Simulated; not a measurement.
BaZrS$_{3}$:
Space group Pnma (No. 62); a = 7.0255 Å, b = 9.8353 Å, c = 6.8537 Å, α = 90.00°, β = 90.00°, γ = 90.00°

```json
[
 {"atom": "Ba", "site": "4c", "symmetry": ".m.", "x": "0.0568", "y": "0.7500", "z": "0.4870"},
 {"atom": "Zr", "site": "4a", "symmetry": "-1", "x": "0.0000", "y": "0.0000", "z": "0.0000"},
 {"atom": "S", "site": "4c", "symmetry": ".m.", "x": "0.0053", "y": "0.2500", "z": "0.0666"},
 {"atom": "S", "site": "8d", "symmetry": "1", "x": "0.2063", "y": "0.0349", "z": "0.7055"}
]
```

Relaxed at zero pressure with the unnamed program at the LDA level (PAW).

Problem. The volume is raised by 3 % and shape and atoms relax at that volume. What pressure results, and how do the axes share the change?

Solution. -2.3 GPa; a 1.0 %, b 0.9 %, c 1.1 %; the energy rises by 5 meV/atom.

Problem. The gap sampled on the k-mesh is 0.85 eV before. And after?

Solution. 0.89 eV.

Problem. Give the new structure.

Solution. 
Space group Pnma (No. 62); a = 7.0983 Å, b = 9.9205 Å, c = 6.9270 Å, α = β = γ = 90.00°

```tsv
atom	site	symmetry	x	y	z
Ba	4c	.m.	0.0561	0.7500	0.4872
Zr	4a	-1	0.0000	0.0000	0.0000
S	4c	.m.	0.0069	0.2500	0.0650
S	8d	1	0.2082	0.0343	0.7077
```

The phase is kept; no other phase was compared at this pressure.

The cell was relaxed with LDA under the symmetry of its start; of distortions, only those at the zone centre were tested. The run is not spin-polarised. Spin–orbit coupling is left out wherever it is not named.

Potentials: the later of the program's two PAW sets.
